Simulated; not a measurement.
YAs (rock salt, space group No. 225) under volume change, plane-wave PAW PBE, scaled uniformly.

```tsv
V (Å³/atom)	E − E(relaxed) (meV/atom)	P (GPa)
22.486	55.4	8.64
23.227	23.3	5.31
23.968	5.5	2.45
24.709	0.0	0.00
25.451	[?]	[?]
26.192	[?]	[?]
26.933	41.2	-5.51
```

Problem. Some entries are withheld; supply them.

Solution. 
- 25.451, E − E(relaxed) (meV/atom): 5.0
- 25.451, P (GPa): -2.12
- 26.192, E − E(relaxed) (meV/atom): 19.2
- 26.192, P (GPa): -3.95

Problem. What does a third-order Birch–Murnaghan fit give for V₀, B₀ and B′?

Solution. V₀ = 24.71 Å³/atom, B₀ = 75.9 GPa, B′ = 4.0.

Space group Fm-3m (rock salt). The workflow started from an entry of the Crystallography Open Database (COD). Whether it is the stable phase at ambient conditions was not checked. The cell was relaxed with PBE under the symmetry of its start; whether a distortion lowers the energy is not shown. The run is not spin-polarised.

Potentials: the later of the program's two PAW sets.
